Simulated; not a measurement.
**Data sheet: Ge₃N₄ (DFT)**

Ge3N4:
```
Ge3N4
1.0
    0.00000     4.11562     4.11562
    4.11562     0.00000     4.11562
    4.11562     4.11562     0.00000
Ge N
6 8
Direct
  0.62500   0.62500   0.62500
  0.12500   0.62500   0.62500
  0.62500   0.12500   0.62500
  0.62500   0.62500   0.12500
  0.25000   0.25000   0.25000
  0.00000   0.00000   0.00000
  0.86688   0.86688   0.86688
  0.39935   0.86688   0.86688
  0.86688   0.39935   0.86688
  0.86688   0.86688   0.39935
  0.38312   0.38312   0.38312
  0.85065   0.38312   0.38312
  0.38312   0.85065   0.38312
  0.38312   0.38312   0.85065
```

Space group Fd-3m (No. 227); conventional cell a = 8.231 Å, b = 8.231 Å, c = 8.231 Å, α = 90.00°, β = 90.00°, γ = 90.00°.

Method: DFT-PBEsol with PAW potentials. The cell and atoms are relaxed at this level. Other levels are named where they apply.

### Cell and energy

```json
{
  "volume_per_atom": "9.96 Å³",
  "density": "6.52 g/cm³",
  "Formation energy from the elements (no fitted shifts)": "-0.099 eV/atom"
}
```

### Electronic structure

```json
{
 "band_gap": "2.12 eV (smallest direct gap 2.14 eV)",
 "valence_band_maximum": "on the K–Γ line, 25 % of the way from K",
 "conduction_band_minimum": "at Γ",
 "Electron effective mass, band 1 of 3 at the edge": "0.80 along [100], 0.59 along [110], 0.54 along [111] (mₑ)",
 "Electron effective mass, band 2 of 3 at the edge": "0.31 along [100], 0.37 along [110], 0.35 along [111] (mₑ)",
 "Electron effective mass, band 3 of 3 at the edge": "0.31 along [100], 0.32 along [110], 0.35 along [111] (mₑ)",
 "Electron effective mass with spin–orbit coupling": "0.40 mₑ (isotropic)",
 "hole_effective_mass": "0.39, 2.5, 3.2 mₑ (principal values)",
 "Hole effective mass with spin–orbit coupling": "0.39, 2.5, 3.2 mₑ (principal values)",
 "HSE06 gap on the PBEsol cell": "3.42 eV",
 "Gap with spin–orbit coupling": "2.10 eV"
}
```

### Mechanics

```json
{
 "Bulk modulus (Birch–Murnaghan fit)": "233 GPa",
 "Pressure derivative B′": "4.7",
 "Elastic constants (relaxed ions, GPa)": "C11 = 378, C12 = 161, C44 = 224",
 "mechanical_stability": "stable (all eigenvalues of C positive)",
 "hill_bulk_and_shear_moduli": "233 and 167 GPa",
 "Young's modulus": "405 GPa",
 "Poisson's ratio": "0.21",
 "debye_temperature_from_the_elastic_constants": "774 K"
}
```

### Charges

```json
{
 "bader_charges": "Ge +1.94 to +2.07, N -1.52 e"
}
```

The cell was relaxed with PBEsol under the symmetry of its start. The references are the lowest solids computed at this level, not always the standard phases (solids in place of the gases). Spin–orbit coupling is left out wherever it is not named.

Potentials: the later of the program's two PAW sets.
